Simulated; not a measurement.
A starting guess for RbCl:

```xyz
2
Lattice="0.0000 3.2895 3.2895 3.2895 0.0000 3.2895 3.2895 3.2895 0.0000" Properties=species:S:1:pos:R:3 pbc="T T T"
Rb     0.0000     0.0000     0.0000
Cl     3.2895     3.2895     3.2895
```

### Question
What pressure does plane-wave PAW PBEsol find here?

### Answer
-0.3 GPa.

### Question
Cell and atoms are relaxed under the start's symmetry. What changes?

### Answer
The volume shrinks by 1.7 % and the energy changes by 0 meV/atom; space group Fm-3m. Structure at the end of this first relaxation, on a coarse k-mesh:
```xyz
2
Lattice="0.0000 3.2713 3.2713 3.2713 0.0000 3.2713 3.2713 3.2713 0.0000" Properties=species:S:1:pos:R:3 pbc="T T T"
Rb     0.0000     0.0000     0.0000
Cl     3.2713     3.2713     3.2713
```

The cell was relaxed with PBEsol under the symmetry of its start.

Potentials: the later of the program's two PAW sets.
